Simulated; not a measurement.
**Data sheet: LiNbO₃ (DFT)**

LiNbO3:
```
LiNbO3
1.0
    2.59485     1.49814     4.67220
   -2.59485     1.49814     4.67220
    0.00000    -2.99628     4.67220
Li Nb O
2 2 6
Cartesian
  0.00000   0.00000  10.08246
  0.00000   0.00000   3.07416
  0.00000   0.00000   0.00610
  0.00000   0.00000   7.01440
 -0.64274   1.45879   8.47136
  1.58472  -0.17277   8.47136
 -0.94198  -1.28602   8.47136
 -1.65287   0.21212   6.13526
  0.64274  -1.53748   6.13526
  1.01013   1.32537   6.13526
```

Space group R3c (No. 161); conventional cell a = b = 5.1897 Å, c = 14.0166 Å, α = β = 90.00°, γ = 120.00°.

Method: plane-wave PAW PBE. The cell and atoms are relaxed at this level. Other levels are named where they apply.

### Cell and energy

* **Volume per atom**: 10.90 Å³
* **Density**: 4.51 g/cm³
* **Formation energy from the elements (no fitted shifts)**: -2555 meV/atom

### Electronic structure

Band gap: 3.54 eV (indirect)
Valence-band maximum: on the Γ–T line, 25 % of the way from Γ
Conduction-band minimum: on the S2–F line, 10 % of the way from S2 (k = 0.000, 0.380, -0.380 in fractions of the reciprocal vectors) (6 equivalent valleys)
Smallest direct gap on the standard path: 3.59 eV
Electron effective mass: 0.64, 1.0, 8.6 mₑ (principal values)
Gap with spin–orbit coupling: 3.50 eV

### Mechanics

* **Bulk modulus (Birch–Murnaghan fit)**: 97.9 GPa
* **Pressure derivative B′**: 6.3

The cell was relaxed with PBE under the symmetry of its start. The run is not spin-polarised. The references are the lowest solids computed at this level, not always the standard phases (solids in place of the gases). Scalar-relativistic: spin–orbit coupling is off unless named, which matters more the heavier the elements.

Potentials: the earlier of the program's two PAW sets.
